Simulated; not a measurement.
Relaxed candidate structures of BAs:

A. F-43m (No. 216), cF8, zinc blende type; a = b = c = 4.7678 Å, α = β = γ = 90.00°; B 4d (0.750, 0.750, 0.750); As 4a (0.000, 0.000, 0.000)

B. P6₃/mmc (No. 194), hP4, NiAs type; a = b = 3.230 Å, c = 5.391 Å, α = β = 90.00°, γ = 120.00°; B 2a (0.000, 0.000, 0.000); As 2c (0.333, 0.667, 0.250)

C. P-6m2 (No. 187), hP2, AFLOW prototype AB_hP2_187_d_a (B_h, as in WC); a = 3.150 Å, b = 3.150 Å, c = 2.884 Å, α = 90.00°, β = 90.00°, γ = 120.00°; B 1a (0.000, 0.000, 0.000); As 1d (0.333, 0.667, 0.500)

D. P2 (No. 3), mP8; a = 5.3932 Å, b = 3.4452 Å, c = 6.0080 Å, α = 90.00°, β = 95.31°, γ = 90.00°; B 1b (0.000, 0.985, 0.500); B 1a (0.000, 0.982, 0.000); B 2e (0.536, 0.661, 0.145); As 2e (0.750, 0.164, 0.225); As 2e (0.190, 0.687, 0.259)

Put the candidates in order of energy per atom, lowest first, for PBEsol (plane waves to 420 eV, PAW, scalar-relativistic).

A (reference), D (+0.48 eV/atom), B (+0.95 eV/atom), C (+1.07 eV/atom)

Give each candidate's band gap.

No gap: B, C, D. A: 1.08 eV (no spin-orbit coupling).

Probably no minimum, since a slightly shaken restart fell lower: P-6m2, hP2, AFLOW prototype AB_hP2_187_d_a (B_h, as in WC) (by 1.07 eV/atom, to F-43m).  4 generated cells of layers, chains or molecules, poorly bound without dispersion, are left out. Each run could gain symmetry but not lose that of its start, so entries can be saddle points. From databases, or of a type measured for this composition: F-43m, cF8, zinc blende type; the others are generated cells (placed on structure types, drawn at random, substituted or restacked) that were not matched to a known phase here. Static energies at zero pressure. No spin polarisation in the result.
